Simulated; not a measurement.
Settings compared: Ca2Pd3S4

Run with:

```bash
dft run input.yaml --threads 1 --pin off --max-ram 2560MiB --backend cpu --events-out ev --progress --plain --runs-dir out
```

The input file (plane waves):

```yaml
crystal:
  lattice:
    - [2.988411, 0.0, 5.057159]
    - [2.989602, -6.679558, 0.0]
    - [2.990793, 0.0, -5.057159]
  atoms:
    - { symbol: S, position: [0.557, 0.214, 0.22] }
    - { symbol: S, position: [0.229, 0.214, 0.566] }
    - { symbol: S, position: [0.443, 0.786, 0.78] }
    - { symbol: S, position: [0.771, 0.786, 0.434] }
    - { symbol: Ca, position: [0.163, 0.674, 0.163] }
    - { symbol: Ca, position: [0.837, 0.326, 0.837] }
    - { symbol: Pd, position: [0.5, 0.0, 0.5] }
    - { symbol: Pd, position: [0.0, 0.0, 0.5] }
    - { symbol: Pd, position: [0.5, 0.0, 0.0] }
  symmetry: { tolerance: 0.0003 }
kpoints:
  mp_grid: { grid: [4, 4, 4], shift: [0, 0, 0] }
magnetization:
  spin_polarized: false
scf:
  occupations: { method: cold, width: 0.0149 }
hamiltonian:
  pseudopotentials: { kind: paw }
  xc: pbe
basis:
  ecutwfc: 420
output:
  forces: true
  stress: true
  eigenvalues: true
  write_density: true
  write_potential: true
  elf: true
  volumetric_format: npy
```

Origin of the cell: a known structure type with other elements, at an estimated volume, so it need not be a known compound.

Output of this run (shortened):

```
Pseudopotentials: kind: paw
Pseudopotential: S, paw, valence charge 6, recommended cutoff 420 eV (normal), S.paw
Pseudopotential: Ca, paw, valence charge 10, recommended cutoff 420 eV (normal), Ca.paw
Pseudopotential: Pd, paw, valence charge 18, recommended cutoff 420 eV (normal), Pd.paw
Functional definition: PBE
  exchange = pbe_x(kappa = kappa, mu = beta*pi^2/3)
  correlation = pbe_c(beta = beta)
Crystal: 9 atoms, lattice volume = 201.975 Å³
Basis set: ecut = 420 eV, 3911 PW (Γ), exchange–correlation on 80×100×80 points (8 copies of the dense FFT grid, shifted against one another)
Bands: 59, of which v1, the nominal top of the filled ones, is band 49 counted from 1 (48 counted from 0)
Symmetry: 4 space group operations
Space group: C2/m (ITA 12), of the structure as read, at distance tolerance 1.8e-3 Å
[… 7 lines left out …]
Initial density: superposition of atomic densities (neutral atoms: chi_scale 0, normalization atom), corrected by the library's trained network
Functional: x = pbe(κ = 0.804, μ = 0.219515), c = pbe(β = 0.066725)
SCF iter   1: F=—  HF=-28164.295817 eV  Δρ=7.85e-3  dr2=2.74e-1
SCF iter   2: F=—  HF=-28164.242669 eV  S|Δr|=    0.00e0  Δρ=3.67e-3  dr2=3.11e-2  defer=131
SCF iter   3: F=—  HF=-28164.241317 eV  S|Δr|=    0.00e0  Δρ=2.12e-3  dr2=1.67e-2  defer=131
SCF iter   4: F=—  HF=-28164.237693 eV  S|Δr|=    0.00e0  Δρ=7.61e-4  dr2=1.33e-3  defer=131
SCF iter   5: F=—  HF=-28164.237524 eV  S|Δr|=    0.00e0  Δρ=2.09e-4  dr2=1.01e-4  defer=131
SCF iter   6: F=—  HF=-28164.237555 eV  S|Δr|=    0.00e0  Δρ=7.57e-5  dr2=1.58e-5  defer=131
SCF iter   7: F=—  HF=-28164.237622 eV  S|Δr|=    0.00e0  Δρ=2.80e-5  dr2=2.21e-6  defer=131
SCF iter   8: F=—  HF=-28164.237623 eV  S|Δr|=    0.00e0  Δρ=9.40e-6  dr2=3.03e-7  defer=131
SCF iter   9: F=-28164.237624 eV  HF=-28164.237624 eV  S|Δr|=    0.00e0  Δρ=3.88e-6  dr2=4.80e-8
SCF 1 converged in 9 iterations: F = -28164.237624 eV  dr2 = 4.80e-8
SCF converged after 9 iterations
Stability not checked: this state was not tested for a lower state beside it, because cold or Methfessel-Paxton smearing, or corrected tetrahedra, fill the levels in a way that the test cannot read (fill_not_monotonic; […]
Free energy (F): -28164.237624 eV
Harris-Foulkes:  -28164.237624 eV  (|F-HF|=2.80e-8)
Internal energy: -28164.237650 eV  (E = F + TS)
E sigma→0 (E₀):  -28164.237632 eV
Entropy (-TS):   0.000026 eV (0.003 meV/atom)
Fermi energy:    10.171100 eV
--- Per-component energies (eV) ---
  E_band       = -1270.736379
  E_kinetic    = 2544.105320
  E_local      = -14145.730403  (includes V_loc(G=0)·N_el)
  E_nonlocal   = 892.146907
  E_hartree    = 5957.489521
  E_xc         = -1176.469302
  E_vxc        = -1337.252592  (∫ρ·V_xc dr)
  E_paw        = -15369.951692  (= ΣΔE_a)
  E_vpaw       = -1138.987084  (= ΣTr[D̂ρ^β])
  E_aug_tail   = 0.000596  (compensation charges beyond the density's cutoff)
  E_ewald      = -6865.828597
  E_smearing   = 0.000026  (= −TS)
  Σ components = -28164.237624   (vs F -28164.237624, Δ=0.00e0)
--- Forces (eV/Å), atoms counted from 1 ---
  atom   1  S      0.269949    -4.918236    -0.407195
[… 3 lines left out …]
  atom   5  Ca    -0.000000    -0.182082    -0.000000
  atom   6  Ca     0.000000     0.182082     0.000000
  atom   7  Pd    -0.000000     0.000000     0.000000
  atom   8  Pd     0.000000     0.000000     0.000000
  atom   9  Pd     0.000000     0.000000     0.000000
  max |Σ_I F_I| component: 8.88e-16 eV/Å
--- Stress (GPa, compression-positive) ---
       13.148905       0.000000      -1.107951
        0.000000      17.002668      -0.000000
       -1.107950      -0.000000       8.891658
  P = ⅓ Tr σ = 13.0144 GPa (130.144 kbar)
```

The same input was run again with these changes:

1. `scf.convergence.dr2_threshold` default → 0.0001
2. `scf.occupations.method` cold → methfessel_paxton; `scf.occupations.width` 0.0149 → 0.2
3. `scf.eigensolver.kind` default → davidson; `basis.precision` default → f64
4. `magnetization.spin_polarized` false → "yes please"; `scf.max_iter` default → 100; typed moments: none

```
 run            end  SCF iterations  P (GPa)  max force component (eV/Å)  moment (μB)  ΔE(σ→0) (meV/atom)
base      converged               9    13.01                       4.918            –                   0
   1      converged               6    13.02                       4.918            –                0.00
   2      converged               9    13.00                       4.937            –                0.52
   3      converged               9    13.01                       4.918            –                0.00
   4  input refused               0        –                           –            –                   –
```

Energies are compared only where functional, datasets, charge and starting cell are the same.

Caveats of the base run: the k mesh is coarse if the cell is a metal.

Run 1: the SCF threshold is loose for forces.
Run 2: wide smearing.

The base run took 21 s of wall time on 1 CPU thread(s) of a shared host, from the program's own first density.
